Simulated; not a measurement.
Given:

NbSi2:
```xyz
9
Lattice="4.8129 0.0000 0.0000 -2.4065 4.1681 0.0000 0.0000 0.0000 6.6125" Properties=species:S:1:pos:R:3 pbc="T T T"
Si     0.0000     1.3262     0.0000
Si     3.6644     0.6631     4.4083
Si     1.2580     3.5050     2.2042
Si     2.4065     2.8419     0.0000
Si    -1.2580     3.5050     4.4083
Si     1.1485     0.6631     2.2042
Nb     2.4065     0.0000     0.0000
Nb     1.2032     2.0841     4.4083
Nb    -1.2032     2.0841     2.2042
```

This is the PBE-relaxed structure.

Problem. All from plane-wave PAW PBE, unless another level is named. Estimate the electronic character.

Solution. metallic (no gap).

Problem. And the density of states at the Fermi level?

Solution. 0.39 states/eV per atom (mean over ±0.08 eV).

Problem. Next, the formation energy from the elements (no fitted shifts)?

Solution. -0.56 eV/atom.

Space group P6_422. The workflow started from an entry of the Crystallography Open Database (COD), which files this formula under 2 space groups. Whether it is the stable phase at ambient conditions was not checked. Symmetry was held in the PBE relaxation; whether a distortion lowers the energy is not shown. The run is not spin-polarised. The references are the lowest solids computed at this level, not always the standard phases. Scalar-relativistic: spin–orbit coupling is off unless named, which matters more the heavier the elements.

Potentials: the later of the program's two PAW sets.
